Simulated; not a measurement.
**Be2N: balancing the decomposition**

The calculation used DFT PBE, scalar-relativistic, plane waves, PAW. Settings: cutoff 420 eV, Γ-centred meshes spaced at most about 0.3 Å⁻¹, and about 0.25 Å⁻¹ or finer for metals (2π included), Gaussian smearing. No spin polarisation.

Formation energies are uncorrected and refer to the elements' standard structures at the same level (N₂ as a molecule).

All energies are static (0 K, no zero-point motion). No dispersion correction is applied, so the spacing and binding between layers, chains or molecules are poorly described (Be2N R-3m). In Be2N R-3m an odd number of electrons in the primitive cell allows no gap without spin; a larger cell or a magnetic state could open one.

A trial structure of Be2N (reached from: close-packed metal layers stacked AB, repeated with a shift to C; relaxed: space group R-3m (No. 166), a = 2.660 Å, c = 12.207 Å) has a formation energy of -0.390 eV/atom. At its composition the lowest mixture among the elements and 1 reference phase computed alike (others may be missing) consists of these:

```csv
phase,source,ΔE_f (eV/atom)
Be (solid),element,0.000
Be3N2 (Ia-3),Materials Project,-1.053
```

**Question.** Write the balanced decomposition and find its energy per atom, per formula unit and per mole of formula units.

**Answer.** Balancing Be and N gives 2 Be2N → Be + Be3N2. The left side holds 6 atoms, and the products take 1/6 (Be) and 5/6 (Be3N2) of them. The mixture therefore lies at 1/6 × (0.000) + 5/6 × (-1.053) = -0.878 eV/atom. The reaction energy is -0.878 − (-0.390) = -0.488 eV/atom. Times 3 atoms that is -1.464 eV per Be2N, and times 96.485 it is -141 kJ per mole of Be2N. Decomposition is downhill, so the trial structure is unstable against this mixture.
